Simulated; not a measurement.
Ni:
```cif
data_Ni
_chemical_formula_sum 'Ni1'
_space_group_name_H-M_alt 'P 1'
_space_group_IT_number 1
_cell_length_a 2.44911
_cell_length_b 2.44911
_cell_length_c 2.44911
_cell_angle_alpha 60.000
_cell_angle_beta 60.000
_cell_angle_gamma 60.000
loop_
_space_group_symop_operation_xyz
  'x, y, z'
loop_
_atom_site_label
_atom_site_type_symbol
_atom_site_fract_x
_atom_site_fract_y
_atom_site_fract_z
_atom_site_occupancy
Ni1 Ni 0.00000 0.00000 0.00000 1
```
Starting moments (μB, in the order of the atoms Ni): 0.7.

Relaxed with PBEsol.

### Question
Which orbitals make up the states near the Fermi level in PBEsol in a plane-wave PAW code?

### Answer
Within 0.5 eV of the Fermi level: Ni 3d 94 %. Projections are on Löwdin-orthogonalised atomic valence shells; empty p or d shells of many metals are not among them.

### Question
Tabulate the density of states.

### Answer
States/eV per cell of 1 atom, in 0.25 eV bins, energy from the Fermi level.

```tsv
E (eV)	total	Ni 3d	Ni 4s
-7.85	0.09	0.00	0.09
-7.60	0.10	0.00	0.10
-7.35	0.11	0.01	0.10
-7.10	0.12	0.01	0.11
-6.85	0.14	0.01	0.12
-6.60	0.15	0.02	0.13
-6.35	0.17	0.02	0.14
-6.10	0.19	0.03	0.15
-5.85	0.22	0.05	0.16
-5.60	0.26	0.08	0.18
-5.35	0.34	0.13	0.20
-5.10	0.52	0.28	0.22
-4.85	0.76	0.51	0.24
-4.60	0.98	0.73	0.23
-4.35	1.24	1.03	0.19
-4.10	1.42	1.25	0.14
-3.85	1.42	1.30	0.09
-3.60	1.63	1.53	0.05
-3.35	1.56	1.47	0.03
-3.10	1.86	1.74	0.04
-2.85	1.84	1.71	0.05
-2.60	2.31	2.15	0.07
-2.35	2.63	2.48	0.07
-2.10	2.29	2.13	0.07
-1.85	2.09	1.96	0.06
-1.60	2.60	2.49	0.05
-1.35	2.21	2.13	0.04
-1.10	2.14	2.07	0.04
-0.85	2.67	2.61	0.04
-0.60	3.03	2.97	0.04
-0.35	1.27	1.21	0.05
-0.10	1.41	1.33	0.06
0.15	1.94	1.85	0.06
0.40	0.70	0.60	0.08
0.65	0.34	0.22	0.09
0.90	0.33	0.19	0.09
1.15	0.31	0.16	0.10
1.40	0.30	0.14	0.10
1.65	0.29	0.12	0.10
1.90	0.28	0.11	0.10
2.15	0.27	0.09	0.10
2.40	0.27	0.08	0.10
2.65	0.26	0.07	0.09
2.90	0.25	0.06	0.09
3.15	0.24	0.06	0.08
3.40	0.23	0.05	0.07
3.65	0.22	0.04	0.07
3.90	0.21	0.04	0.06
4.15	0.20	0.03	0.05
4.40	0.18	0.03	0.05
4.65	0.17	0.02	0.04
```

Space group Fm-3m (fcc (Cu type)). The cell was relaxed with PBEsol under the symmetry of its start. The final state is ferromagnetic, chosen from 3 collinear starts compared on coarse meshes (ties went to the first, and starts can fall back to one state), not a proven ground state. Textbook magnetic order: ferromagnetic.

Potentials: the earlier of the program's two PAW sets. The files were generated under PBE; for other functionals the program regenerates the frozen cores, and for LDA and PBEsol the local potential too.
